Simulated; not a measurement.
CsCl:
Space group Fm-3m (No. 225); a = 6.737 Å, b = 6.737 Å, c = 6.737 Å, α = 90.00°, β = 90.00°, γ = 90.00°

```
atom  site  symmetry       x       y       z
----  ----  --------  ------  ------  ------
Cs      4a      m-3m  0.0000  0.0000  0.0000
Cl      4b      m-3m  0.5000  0.5000  0.5000
```
(The calculation used a cell of 2 atoms; values per cell refer to that cell.)

Relaxed with LDA.

### Question
Give the optical modes at the zone centre with their infrared and Raman activity from DFPT, DFT-LDA with PAW potentials.

### Answer
Transverse frequencies, without the LO–TO term; a row sums one degenerate level.

```tsv
ω (cm⁻¹)	degeneracy	IR ((D/Å)²/amu)	Raman (Å⁴/amu)	activity	symmetry
114	3	3.93	0	IR	T1u
```

### Question
How high does the top mode go among those that the LO–TO term moves?

### Answer
164 cm⁻¹ for q along x.

The workflow started from a Materials Project entry (that database holds measured and hypothetical structures alike); the Crystallography Open Database files this formula in space group No. 225, but the cells were not matched. It is not the phase usual at ambient conditions (space group No. 221). Symmetry was held in the LDA relaxation; whether a distortion lowers the energy is not shown. Scalar-relativistic: spin–orbit coupling is off unless named, which matters more the heavier the elements.

Potentials: the earlier of the program's two PAW sets. The files were generated under PBE; for other functionals the program regenerates the frozen cores, and for LDA and PBEsol the local potential too.
